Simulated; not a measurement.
The cell whose phonons are given is a generated cell of Nb: the first start was made by placing the elements on the sites of a structure type, and the end was not matched to a known phase here, so it may be hypothetical. Known forms of Nb include space group No. 229.

Phonons of a relaxed structure of Nb by density-functional perturbation theory (low response-accuracy setting, no LO–TO term) at Γ and zone-boundary points with q components 0 or ½ of the primitive reciprocal vectors. Method: r2SCAN (plane waves to 500 eV, PAW, scalar-relativistic). Γ-centred k-mesh 20×20×18, Fermi–Dirac smearing 0.05 eV. The values are rounded to 5 cm⁻¹; in metals and narrow-gap cells they move by 10 % and more with mesh and smearing.

```
CELL_PARAMETERS angstrom
      2.86062     0.00000     0.00000
     -1.43031     2.47737     0.00000
      0.00000     0.00000     2.71370
ATOMIC_POSITIONS crystal
  Nb 0.00000 0.00000 0.00000
```

Space group P6/mmm (No. 191), AFLOW prototype A_hP1_191_a (A_f, as in Sn).

```
q            wavenumbers (cm⁻¹; i marks imaginary)
-----------  -------------------------------------
Γ                                           0 (×3)
M (½, 0, 0)                         110i, 125, 245
A (0, 0, ½)                         110i (×2), 275
L (½, 0, ½)                           85, 230, 300
```

It is dynamically unstable: imaginary modes at M (½, 0, 0) (110i cm⁻¹), A (0, 0, ½) (110i cm⁻¹).

Following the mode at A (0, 0, ½) (one member of a degenerate set): The pattern moves Nb by 1.00 (largest amplitude of each element, relative to the largest of all) and lowers the symmetry to Cmcm (No. 63) in a cell of 2 atoms. On relaxation it does not go back: it reaches Cmcm (No. 63), AFLOW prototype A_oC4_63_c (A20), 0.42 eV/atom below the parent; volume -3.9 %.

```cif
data_Nb4
_chemical_formula_sum 'Nb4'
_space_group_name_H-M_alt 'Cmcm'
_space_group_IT_number 63
_space_group_name_Hall '-C 2c 2'
_cell_length_a 2.64079
_cell_length_b 5.60156
_cell_length_c 4.99734
_cell_angle_alpha 90.000
_cell_angle_beta 90.000
_cell_angle_gamma 90.000
loop_
_space_group_symop_operation_xyz
  'x, y, z'
  '-x, -y, -z'
  '-x, -y, z+1/2'
  'x, y, -z+1/2'
  'x, -y, -z'
  '-x, y, z'
  '-x, y, -z+1/2'
  'x, -y, z+1/2'
  'x+1/2, y+1/2, z'
  '-x+1/2, -y+1/2, -z'
  '-x+1/2, -y+1/2, z+1/2'
  'x+1/2, y+1/2, -z+1/2'
  'x+1/2, -y+1/2, -z'
  '-x+1/2, y+1/2, z'
  '-x+1/2, y+1/2, -z+1/2'
  'x+1/2, -y+1/2, z+1/2'
loop_
_atom_site_label
_atom_site_type_symbol
_atom_site_symmetry_multiplicity
_atom_site_Wyckoff_symbol
_atom_site_fract_x
_atom_site_fract_y
_atom_site_fract_z
_atom_site_occupancy
Nb1 Nb 4 c 0.00000 0.13384 0.75000 1
```
(The calculation used a cell of 2 atoms; values per cell refer to that cell.)

Following the mode at M (½, 0, 0): The pattern moves Nb by 1.00 (largest amplitude of each element, relative to the largest of all) and lowers the symmetry to Pmmn (No. 59) in a cell of 2 atoms. On relaxation it does not go back: it reaches I4/mmm (No. 139), 0.47 eV/atom below the parent; volume -4.5 %.

Space group I4/mmm (No. 139); a = 2.7341 Å, b = 2.7341 Å, c = 4.9144 Å, α = 90.00°, β = 90.00°, γ = 90.00°

| atom | site | symmetry | x | y | z |
|---|---|---|---|---|---|
| Nb | 2a | 4/mmm | 0.0000 | 0.0000 | 0.0000 |
(The calculation used a cell of 1 atom; values per cell refer to that cell.)

No spin polarisation in the result.
